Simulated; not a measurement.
# How far is this Zr2GeBr6 from the hull?

These are results of DFT PBE, scalar-relativistic, plane waves, PAW, not measurements. All cells share a 420 eV cutoff and Γ-centred k meshes spaced at most about 0.3 Å⁻¹ (about 0.25 or finer for metals, 2π included). No spin polarisation.

The zero of energy is the elements' standard structures at the same level; no fitted shifts are applied. The references include crystalline Br.

Temperature and zero-point effects are left out. Weakly bound directions are ill-defined at this level, which has no dispersion term (Zr2GeBr6 P6/mmm, ZrBr3 P6_3/mcm). The reference form of Br is held partly by dispersion forces, which this level lacks.

The competitors are the elements and 10 reference phases of this chemical system (from databases or known types, among them GeBr2, GeBr4, Zr3Ge, Zr5Ge3, Zr5Ge4, ZrBr, ZrBr3, ZrBr4), relaxed at the same level; other known phases may be missing.

The candidate was reached from: random cell.

```cif
data_structure
_symmetry_space_group_name_H-M 'P 1'
_symmetry_Int_Tables_number 1
_cell_length_a 6.8393
_cell_length_b 6.8393
_cell_length_c 8.2359
_cell_angle_alpha 90.000
_cell_angle_beta 90.000
_cell_angle_gamma 120.000
_cell_volume 333.63
loop_
_atom_site_label
_atom_site_type_symbol
_atom_site_fract_x
_atom_site_fract_y
_atom_site_fract_z
_atom_site_occupancy
Zr1 Zr 0.33333 0.66667 0.00000 1
Zr2 Zr 0.66667 0.33333 0.00000 1
Ge1 Ge 0.00000 0.00000 0.00000 1
Br1 Br 0.50000 0.00000 0.77405 1
Br2 Br 0.00000 0.50000 0.77405 1
Br3 Br 0.50000 0.50000 0.77405 1
Br4 Br 0.00000 0.50000 0.22595 1
Br5 Br 0.50000 0.00000 0.22595 1
Br6 Br 0.50000 0.50000 0.22595 1
```

Task: Is it stable, and against what?

Result: Not stable. Its formation energy is -0.811 eV/atom. The lowest competing mixture at this composition is this:

```json
{"phase": "Ge", "space group": "-", "source": "element", "share of atoms": "0.1111", "ΔE_f (eV/atom)": "-0.0032"}
{"phase": "ZrBr3", "space group": "P6_3/mcm (No. 193)", "source": "Materials Project", "share of atoms": "0.8889", "ΔE_f (eV/atom)": "-1.416"}
```

The lowest database cell of Ge (-0.0032) lies slightly below the reference, hence the non-zero entry.

The mixture lies at -1.259 eV/atom, and the candidate lies 0.45 eV/atom above it. The candidate matches no cell in the subsets of the Crystallography Open Database and the Materials Project at hand. A phase this far over the hull is unlikely to be made.
